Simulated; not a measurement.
Input file for the program:

Input:
```yaml
crystal:
  lattice:
    - [4.8008233644, 0.0, 0.0]
    - [0.0, 4.8008233644, 0.0]
    - [0.0, 0.0, 3.1751966361]
  atoms:
    - { symbol: Zn, position: [0.5, 0.5, 0.5] }
    - { symbol: Zn, position: [0.0, 0.0, 0.0] }
    - { symbol: F, position: [0.6956305182, 0.6956305182, 0.0] }
    - { symbol: F, position: [0.3043694818, 0.3043694818, 0.0] }
    - { symbol: F, position: [0.8043694818, 0.1956305182, 0.5] }
    - { symbol: F, position: [0.1956305182, 0.8043694818, 0.5] }
kpoints:
  mp_grid: { grid: [6, 6, 9] }
  band_path:
    path:
      - [[0.0, 0.0, 0.0], [0.0, 0.5, 0.0], [0.5, 0.5, 0.0], [0.0, 0.0, 0.0], [0.0, 0.0, 0.5], [0.0, 0.5, 0.5], [0.5, 0.5, 0.5], [0.0, 0.0, 0.5]]  # Γ-X-M-Γ-Z-R-A-Z
      - [[0.0, 0.5, 0.0], [0.0, 0.5, 0.5]]  # X-R
      - [[0.5, 0.5, 0.0], [0.5, 0.5, 0.5]]  # M-A
      - [VBM, CBM]
    npoints: 12
basis: { xc_grid: 2 }
hamiltonian:
  xc: pbe
  pseudopotentials: { kind: paw }
scf:
  n_extra_bands: 12
  convergence: { dr2_threshold: 0.0000000001 }
  occupations: { method: fixed }
checkpoint: { write: static.run }
output:
  forces: true
  stress: true
  eigenvalues: true
  cutoff_correction: 700 eV
  dos:
    e_range: [-15.0, 12.0]
    de: 0.05
    nscf_kmesh: { grid: [9, 9, 13] }
    projected: { site_lists: { cell: [F, Zn] } }
```

Output (shortened):

```
Pseudopotential: Zn, paw, valence charge 12
Pseudopotential: F, paw, valence charge 7
Functional definition: PBE
Crystal: 6 atoms, lattice volume = 73.182 Å³
Basis set: ecut = 420 eV, 1431 PW (Γ), exchange–correlation on 72×72×48 points (8 copies of the dense FFT grid, shifted against one another)
Bands: 38, of which v1, the nominal top of the filled ones, is band 26 counted from 1 (25 counted from 0)
Symmetry: 16 space group operations
Space group: P42/mnm (ITA 136), of the structure as read, at distance tolerance 4.2e-5 Å
k-points: 50 of 324
SCF iter   1: F=—  HF=-9874.194226 eV  |F-HF|=—  |Δ(HF+E_count)|=         —  Δρ=8.61e-4  dr2=1.59e-4  ethr=1.77e-3  ⟨swp⟩=5.1  Hψ=6789  notcnv=0  defer=499
preconditioner: auto → Resta (q_TF=auto, 2.577 Å⁻¹)
SCF iter   2: F=—  HF=-9874.195336 eV  |F-HF|=—  |Δ(HF+E_count)|=   1.11e-3  Δρ=4.81e-4  dr2=6.25e-5  ethr=3.05e-7  ⟨swp⟩=2.8  Hψ=3962  notcnv=0  defer=500
SCF iter   3: F=—  HF=-9874.195285 eV  |F-HF|=—  |Δ(HF+E_count)|=   5.09e-5  Δρ=2.50e-4  dr2=1.18e-5  ethr=1.20e-7  ⟨swp⟩=2.5  Hψ=2627  notcnv=0  defer=498
SCF iter   4: F=—  HF=-9874.195367 eV  |F-HF|=—  |Δ(HF+E_count)|=   8.25e-5  Δρ=6.67e-5  dr2=2.12e-6  ethr=2.27e-8  ⟨swp⟩=2.0  Hψ=2850  notcnv=0  defer=497
SCF iter   5: F=—  HF=-9874.195367 eV  |F-HF|=—  |Δ(HF+E_count)|=   2.50e-7  Δρ=3.64e-5  dr2=4.91e-7  ethr=4.08e-9  ⟨swp⟩=2.0  Hψ=2838  notcnv=0  defer=351
SCF iter   6: F=—  HF=-9874.195367 eV  |F-HF|=—  |Δ(HF+E_count)|=   2.41e-7  Δρ=8.51e-6  dr2=3.84e-8  ethr=9.45e-10  ⟨swp⟩=2.0  Hψ=2649  notcnv=0  defer=351
SCF iter   7: F=—  HF=-9874.195367 eV  |F-HF|=—  |Δ(HF+E_count)|=   9.39e-8  Δρ=1.61e-6  dr2=1.70e-9  ethr=7.39e-11  ⟨swp⟩=2.0  Hψ=2588  notcnv=0  defer=351
SCF iter   8: F=-9874.195367 eV  HF=-9874.195367 eV  |F-HF|=9.09e-12  |Δ(HF+E_count)|=   2.17e-9  Δρ=3.77e-7  dr2=8.55e-11  ethr=1.00e-12  ⟨swp⟩=9.2  Hψ=11637  notcnv=0
SCF 1 converged in 8 iterations: F = -9874.195367 eV  dr2 = 8.55e-11
NSCF: frozen V_eff on 40 k-points
NSCF: frozen V_eff on 40 k-points
NSCF: frozen V_eff on 40 k-points
NSCF: frozen V_eff on 40 k-points
NSCF: frozen V_eff on 11 k-points
NSCF: frozen V_eff on 12 k-points
NSCF: frozen V_eff on 12 k-points
NSCF: frozen V_eff on 12 k-points
NSCF: frozen V_eff on 5 k-points
NSCF: frozen V_eff on 5 k-points
NSCF: frozen V_eff on 124 k-points
NSCF: frozen V_eff on 105 k-points
SCF converged after 8 iterations
Free energy (F): -9874.195367 eV
Harris-Foulkes:  -9874.195367 eV  (|F-HF|=9.09e-12)
Internal energy: -9874.195367 eV  (E = F + TS)
E sigma→0 (E₀):  -9874.195367 eV
Estimated correction to a cutoff of 700 eV: -0.032850 eV
Fermi energy:    2.897560 eV
--- Per-component energies (eV) ---
  E_band       = -131.362938
  E_kinetic    = 1085.073594
  E_local      = -5883.923585  (includes V_loc(G=0)·N_el)
  E_nonlocal   = 1543.265999
  E_hartree    = 2360.633921
  E_xc         = -587.795537
  E_vxc        = -505.792417  (∫ρ·V_xc dr)
  E_paw        = -4477.393179  (= ΣΔE_a)
  E_vpaw       = -1091.261930  (= ΣTr[D̂ρ^β])
  E_aug_tail   = 0.007372  (compensation charges beyond the density's cutoff)
  E_ewald      = -3914.063953
  E_smearing   =  0.000000  (= −TS)
  E_closure    =  0.000000  (closes the sum)
  Σ components = -9874.195367   (vs F -9874.195367, Δ=0.00e0)
  [band-id]    e_kinetic+e_local+e_nonlocal+2·e_hartree+e_vxc+e_vpaw+e_augmentation_tail = -131.363125   (vs E_band -131.362938, Δ=-1.87e-4)
--- Forces (eV/Å), atoms counted from 1 ---
  atom   1  Zn     0.00000000     0.00000000     0.00000000
  atom   2  Zn     0.00000000     0.00000000     0.00000000
  atom   3  F     -0.00079806    -0.00079806     0.00000000
  atom   4  F      0.00079806     0.00079806     0.00000000
  atom   5  F      0.00079806    -0.00079806     0.00000000
  atom   6  F     -0.00079806     0.00079806     0.00000000
  max |Σ_I F_I| component: 4.34e-19 eV/Å
--- Stress (GPa, compression-positive) ---
        0.005235       0.000000       0.000000
        0.000000       0.005235       0.000000
        0.000000       0.000000      -0.007816
  P = ⅓ Tr σ = 0.0009 GPa (0.009 kbar)
--- Band table (eV; the first three rows and the last of 50) ---
  k-point 0: bands = ["-18.4538", "-17.7783", "-17.7783", "-17.7501", "-2.7682", "-2.0365", "-1.3557", "-1.3557", "-1.1979", "-0.0840", "-0.0249", "-0.0217", "-0.0217", "0.0195", "0.0195", "0.0862", "0.1132", "0.4303", "1.1849", "1.4268", "1.7012", "1.7012", …
  k-point 1: bands = ["-18.4177", "-17.7730", "-17.7730", "-17.7541", "-2.6722", "-1.9956", "-1.3697", "-1.3697", "-1.1348", "-0.3127", "-0.1386", "-0.0632", "-0.0632", "-0.0230", "0.0800", "0.1000", "0.1000", "0.7617", "0.9420", "1.4196", "1.7003", "1.7003", …
  k-point 2: bands = ["-18.3179", "-17.7720", "-17.7595", "-17.7595", "-2.4054", "-1.8906", "-1.3627", "-1.3627", "-0.9569", "-0.8574", "-0.3807", "-0.2018", "-0.2018", "-0.0279", "0.0644", "0.2786", "0.2786", "0.5392", "1.0877", "1.4027", "1.6694", "1.6694", …
  k-point 49: bands = ["-17.9326", "-17.9326", "-17.7639", "-17.7639", "-2.0345", "-2.0345", "-1.3553", "-1.3553", "-1.2124", "-1.2124", "-0.8291", "-0.8291", "-0.1739", "-0.1739", "0.1292", "0.1292", "0.5171", "0.5171", "1.5940", "1.5940", "1.7095", …
```

Cost: around 27 core-seconds (rough) on shared cores.

Space group P4_2/mnm (rutile). Symmetry was held in the PBE relaxation.

Potentials: the later of the program's two PAW sets.

The program is a plane-wave DFT code.
